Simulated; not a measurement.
LaNiO$_{3}$:
```
LaNiO3
1.0
    2.70393     1.56111     4.31647
   -2.70393     1.56111     4.31647
    0.00000    -3.12223     4.31647
La Ni O
2 2 6
Cartesian
  0.00000   0.00000   3.23736
  0.00000   0.00000   9.71207
  0.00000   0.00000   0.00000
  0.00000   0.00000   6.47471
  1.48155  -0.55611   7.55383
 -1.48155   0.55611   5.39559
 -0.25916   1.56111   7.55383
  0.25916  -1.56111   5.39559
 -1.22238  -1.00500   7.55383
  1.22238   1.00500   5.39559
```

Relaxed with PBEsol. Special points in fractions of this cell's reciprocal vectors: Γ (0.000, 0.000, 0.000); T (0.500, 0.500, 0.500); H2 (0.746, 0.254, 0.500); H0 (0.500, -0.254, 0.254); L (0.500, 0.000, 0.000); S0 (0.377, -0.377, 0.000); S2 (0.623, 0.000, 0.377); F (0.500, 0.000, 0.500).

Q: List the band energies nearest the Fermi level at these points for the unnamed program at the PBEsol with spin–orbit coupling level (PAW).

A: In eV from the Fermi level; about four levels below and three above (degenerate sets whole), none deeper than 8.9 eV; points with the same levels are listed once.

```json
[
 {"k": "Γ", "below": "-0.14 -0.14 -0.14 -0.14", "above": "2.66 2.66 2.66 2.66"},
 {"k": "T", "below": "-0.80 -0.80 -0.80 -0.80", "above": "0.97 0.97 0.97 0.97 0.97 0.97 0.97 0.97"},
 {"k": "H2", "below": "-0.18 -0.18 -0.17 -0.17", "above": "1.74 1.74 1.74 1.74"},
 {"k": "L", "below": "-0.72 -0.72 -0.72 -0.72", "above": "1.01 1.01 1.01 1.01"},
 {"k": "S0", "below": "-0.18 -0.18 -0.10 -0.10", "above": "1.24 1.24 2.17 2.17"},
 {"k": "F", "below": "-0.43 -0.43 -0.02 -0.02", "above": "0.91 0.91 2.65 2.65"}
]
```

Space group R-3c. The first step of the workflow began from a Materials Project structure, measured or hypothetical; the Crystallography Open Database files this formula in space group No. 167, but the cells were not matched. Whether it is the stable phase at ambient conditions was not checked. The PBEsol relaxation kept the symmetry of its start; of distortions, only those at the zone centre were tested. The workflow began spin-polarised and lost its moments. No Hubbard U is applied. The compound may be a true metal, but semilocal functionals without U, or a wrong spin order, can also close a gap.

Potentials: the earlier of the program's two PAW sets. The files were generated under PBE; for other functionals the program regenerates the frozen cores, and for LDA and PBEsol the local potential too.
